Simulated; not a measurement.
**Reading a calculation: CsCl-type FrF**

Level of theory: DFT, PBE, scalar-relativistic, no spin polarisation; plane waves to 600 eV with PAW datasets, Γ-centred 10×10×10 mesh, 0.05 eV Gaussian smearing. The datasets are the program's generated set soft_2.

This is a trial structure made by placing the elements on a prototype's sites, so it needn't be the stable form.

The relaxed structure (symmetry read at 0.01 Å). Symmetry: Pm-3m, No. 221, cubic system. Conventional cell: a = 3.815 Å, b = 3.815 Å, c = 3.815 Å, α = 90.00°, β = 90.00°, γ = 90.00°. Around Fr (site symmetry m-3m) lie 8 F at 3.30 Å. Around F (site symmetry m-3m) lie 8 Fr at 3.30 Å. (Shells end 15 % past the nearest neighbour.)

Problem. Should it be a metal or an insulator?

Solution. Formal charges Fr⁺, F⁻ balance and leave closed shells on every ion, so a band insulator is expected, and the gap is 4.89 eV.

Problem. What kind of gap is it?

Solution. It is direct, 4.89 eV. Within 0.6 eV of the edges the projected states are 97 % F 2p at the top of the valence band and 94 % Fr 7s at the bottom of the conduction band. Crossing the gap moves an electron from the anion's filled p shell to the metal's empty orbitals, as in ionic insulators.

Problem. How ionic is it?

Solution. Bader charges against formal ones: Fr +0.88 (+1), F −0.88 (−1). The cations give up 88 % of the formal charge; Bader charges stay under formal ones because the anions' density reaches into the cations' basins, though a share this high marks a strongly ionic bond.

Problem. How stiff is it, in energy terms?

Solution. B0·V0 = 22.6 GPa × 27.77 Å³ = 3.91 eV/atom sets the scale: near the minimum ΔE ≈ ½ B0 V0 x², with x = V/V0 − 1, and a pressure of 0.23 GPa squeezes the volume by about 1 %. At the ends of the curve: x = −5.5 % predicts 6.0 meV/atom and the run gives 6.7; x = +10.0 % predicts 19.5 meV/atom and the run gives 15.9. The lopsidedness is anharmonic: atoms resist being pushed together more than being pulled apart.

All results together:

- Volume: 27.77 Å³/atom
- Band gap: 4.89 eV
- Smallest direct gap: 4.89 eV
- Bader charges: Fr 0.88; F -0.88 e
- Formation energy from the elements (0 K, uncorrected): -2.42 eV/atom
- Bulk modulus (Birch–Murnaghan): 23 GPa
- Pressure derivative B0′: 5.3
- Elastically stable: no (eigenvalue of -1.3 GPa)

Kohn–Sham gaps of semilocal functionals lie under measured ones, often by a third or more. These numbers lack spin–orbit coupling.

Wall time of the runs with 2 atoms in the input, where recorded: PBE single point (8 runs), 12 to 45 s each; PBE elastic-constant run, 68 s. They ran on 2 threads (processor not recorded). The times give a sense of scale, and aren't a controlled comparison. The program was a development build.
